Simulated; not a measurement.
Ti₂Pd:
```
Ti2Pd
1.0
   -1.56102     1.56102     4.98594
    1.56102    -1.56102     4.98594
    1.56102     1.56102    -4.98594
Ti Pd
2 1
Direct
  0.66442   0.66442   0.00000
  0.33558   0.33558   0.00000
  0.00000   0.00000   0.00000
```

Relaxed with PBE. Special points in fractions of this cell's reciprocal vectors: Γ (0.000, 0.000, 0.000); X (0.000, 0.000, 0.500); P (0.250, 0.250, 0.250); N (0.000, 0.500, 0.000); M (0.500, 0.500, -0.500); S (0.275, 0.725, -0.275); S0 (-0.275, 0.275, 0.275); R (-0.049, 0.049, 0.500); G (0.500, 0.500, -0.049).

Task: List the band energies nearest the Fermi level at these points for plane-wave PAW PBE.

Result: In eV from the Fermi level; about four levels below and three above (degenerate sets whole), none deeper than 8.9 eV; points with the same levels are listed once.

```tsv
k	below	above
Γ	-3.10 -3.10 -2.74 -2.49 -1.52	0.81 1.13 1.13
X	-1.39 -0.70 -0.65 -0.64	1.12 2.06 2.77
P	-1.74 -1.22 -1.22 -0.65	0.28 0.28 2.12
N	-2.89 -0.93 -0.61 -0.45	0.35 0.66 1.09
M	-3.16 -3.16 -2.71 -0.85	0.38 0.58 0.58
S	-2.66 -1.07 -0.61 -0.31	0.21 0.56 1.06
R	-1.23 -0.98 -0.73 -0.50	1.03 1.98 2.74
```

Space group I4/mmm (MoSi2 or CaC2 type). The first step of the workflow began from a Materials Project structure, measured or hypothetical; the Crystallography Open Database files this formula in space group No. 139, but the cells were not matched. Whether it is the stable phase at ambient conditions was not checked. The cell was relaxed with PBE under the symmetry of its start; whether a distortion lowers the energy is not shown. No spin polarisation was allowed. Scalar-relativistic: spin–orbit coupling is off unless named, which matters more the heavier the elements.

Potentials: the later of the program's two PAW sets.
